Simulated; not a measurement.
N (P6_3/mmc), relaxed with PBEsol (plane waves, PAW): a = b = 4.434 Å, c = 7.493 Å, α = β = 90.00°, γ = 120.00°.

```
Item                  Value
--------------------  -----
gap (eV)               7.46
B₀ by P(V) fit (GPa)    0.3
```

Question: The same phase is relaxed and computed with PBE+D3(BJ) in the same code. What are the cell and these values now?

Answer: a = b = 3.7955 Å, c = 7.5029 Å, α = β = 90.00°, γ = 120.00°.

gap (eV): 7.12
B₀ by P(V) fit (GPa): 2.5

Not the usual ambient phase: N, P6_3/mmc (N on 4f). Gas or liquid at ambient conditions: N, P6_3/mmc (N on 4f). Weakly bound layers, chains or molecules computed without a dispersion correction, so cells and soft constants are ill determined: N, P6_3/mmc (N on 4f) with PBEsol. Unstable at this level: N, P6_3/mmc (N on 4f) with PBE+D3(BJ). All cells were relaxed under the symmetry of their starts (and spin orders); stability against distortions was not tested throughout.

Potentials: the later of the program's two PAW sets.

The program is a plane-wave DFT code.
